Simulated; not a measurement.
C2F6 on a (001) slab of SnSe$_{2}$ (P-3m1 (No. 164)), 3 planes, outer planes Se (top) and Se (bottom), 1 a cell of 51.1 Å², relaxed and still whole (its atoms last):

```yaml
crystal:
  lattice:
    - [7.67810, 0.00000, 0.00000]
    - [-3.83905, 6.64943, 0.00000]
    - [0.00000, 0.00000, 24.23050]
  atoms:
    - { symbol: Se, position: [0.33333, 0.16667, 0.33016] }
    - { symbol: Se, position: [0.33333, 0.66667, 0.33016] }
    - { symbol: Se, position: [0.83333, 0.16667, 0.33016] }
    - { symbol: Se, position: [0.83333, 0.66667, 0.33016] }
    - { symbol: Sn, position: [0.99980, 0.99978, 0.39604] }
    - { symbol: Sn, position: [0.00021, 0.50012, 0.39600] }
    - { symbol: Sn, position: [0.50003, 0.99993, 0.39596] }
    - { symbol: Sn, position: [0.50000, 0.50004, 0.39595] }
    - { symbol: Se, position: [0.16688, 0.33319, 0.46184] }
    - { symbol: Se, position: [0.16716, 0.83351, 0.46182] }
    - { symbol: Se, position: [0.66688, 0.33353, 0.46183] }
    - { symbol: Se, position: [0.66605, 0.83289, 0.46166] }
    - { symbol: F, position: [0.82573, 0.75638, 0.67453] }
    - { symbol: C, position: [0.80004, 0.82768, 0.62639] }
    - { symbol: F, position: [0.60602, 0.71896, 0.61133] }
    - { symbol: F, position: [0.91517, 0.80909, 0.58766] }
    - { symbol: C, position: [0.86137, 0.05408, 0.63300] }
    - { symbol: F, position: [0.74965, 0.07284, 0.67273] }
    - { symbol: F, position: [0.05659, 0.16303, 0.64685] }
    - { symbol: F, position: [0.83152, 0.12500, 0.58537] }
```

Computed with DFT PBE+D3(BJ), scalar-relativistic, plane waves, PAW. Settings: cutoff 420 eV, Γ-centred mesh 3×3×1 on the computed 20-atom cell, Gaussian smearing of 0.05 eV; no spin polarisation. The cell repeats along c with a dipole correction in the vacuum.

It binds with 0.17 eV a molecule against the clean slab and the free molecule (no zero-point or thermal terms); its shortest contact is F–Se 3.57 Å. Take first-order desorption with no barrier to adsorption, no reaction on the face and an assumed prefactor of 10^13 s⁻¹.

(1) How long does a molecule stay at 473 K?

(2) Where does its peak lie in a desorption experiment heated at 5 K/s?

(3) Is this physisorption or chemisorption?

The clean reference is an ideal cut relaxed in this small cell. Real faces with dangling bonds reconstruct or are passivated, and a lower clean face would weaken the binding, shorten τ and lower T_p.

## Answers

(1) τ = ν⁻¹·exp(E/k_BT) with k_BT = 0.0408 eV: E/k_BT = 4.2, so τ ≈ 6×10^-12 s. At about one hit a site a second (10⁻⁶ mbar) the coverage is near τ × 1 s⁻¹, so a layer needs more than atmospheric pressure.

(2) The peak obeys E/(k_B·T_p²) = (ν/β)·exp(−E/k_BT_p). Solving gives T_p ≈ 68 K (E/k_BT_p = 29.2). An error of 0.1 eV in E moves it by about 40 K, and larger molecules have larger prefactors, which lowers it.

(3) The tightest contact, F–Se 3.57 Å, is 2.01 times the sum of covalent radii, and deformation and lateral interaction add up to -0.01 eV; under 0.01 e cross the plane between them. This is physisorption.

Wall times, where recorded: PBE+D3(BJ) cell relaxation (3 atoms), 3.5 s; PBE+D3(BJ) single point (3 runs, 8 to 20 atoms), 8.4 to 40 s each; PBE+D3(BJ) relaxation (5 runs, 8 to 20 atoms), 5.4 s to 15 min each. They ran on 4 threads of various AMD EPYC, Arm Neoverse and Intel Xeon processors. Launch command of the longest: `dft run input.yaml --threads 4 --pin off --max-ram 10240MiB --backend cpu --events-out ev --progress --plain --runs-dir out`. This isn't a like-for-like benchmark. The hosts were shared with other jobs. The program was a development build.
